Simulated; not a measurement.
TaS₂:
```
CELL_PARAMETERS angstrom
      3.37077     0.00000     0.00000
     -1.68539     2.91917     0.00000
      0.00000     0.00000     6.01388
ATOMIC_POSITIONS crystal
  Ta 0.00000 0.00000 0.00000
  S  0.66667 0.33333 0.74782
  S  0.33333 0.66667 0.25218
```

Relaxed with r²SCAN+D4.

Map the valence electron density (e/Å³), cut off at 1 on the plane through (0.000, 0.000, 0.000) spanned by u = [0, 0, 1] and v = [1, -1, 0] in lattice vectors, from DFT-r²SCAN+D4 with PAW potentials.

x is the fraction of u, y of v (the angle between them is 90°; rows are the nearest grid lines); atoms in the plane: Ta at (0.00, 0.00), S at (0.75, 0.67), S at (0.25, 0.33).
```
|9999952100000000000000012599999|
|9999942110000000000000112499999|
|9999521110000000000011223469999|
|9985321110000000000122344456999|
|5432211110000000001235666655455|
|2211111100000000012468999865332|
|1110000000000000125999779996421|
|1110000000000000136997227997421|
|1110000000000000136996116997421|
|1110000000000000136999559996421|
|1111112211100000013579999864321|
|1122233333211000011345666543221|
|1223456665431100001123333322211|
|1234689999753100000011122111111|
|1246999559996310000000000000111|
|1247996116996310000000000000111|
|1247997227996310000000000000111|
|1246999779995210000000000000111|
|2335689998642100000000011111122|
|5545566665321000000000111122345|
|9996544432210000000000111235899|
|9999643221100000000000111259999|
|9999942110000000000000112499999|
|9999952100000000000000012599999|
```
Scale: ten equal steps from 0.012 (start of '0') to 1.00 (end of '9'), in the order '0123456789'; x runs from 0.000 to 1.00, y from 0.000 (bottom) to 1.00 (top).

The density is the valence pseudo-density with augmentation charge, so density and ELF within about 1 Å of a nucleus are not all-electron values.

Space group P-3m1 (CdI2 type). This is a known high-temperature phase of the composition, computed here at zero pressure and temperature. The cell was relaxed with r²SCAN+D4 under the symmetry of its start; its stability against distortions is not shown here. The run is not spin-polarised. Spin–orbit coupling is left out wherever it is not named.

Potentials: the earlier of the program's two PAW sets. The files were generated under PBE; for other functionals the program regenerates the frozen cores, and for LDA and PBEsol the local potential too.
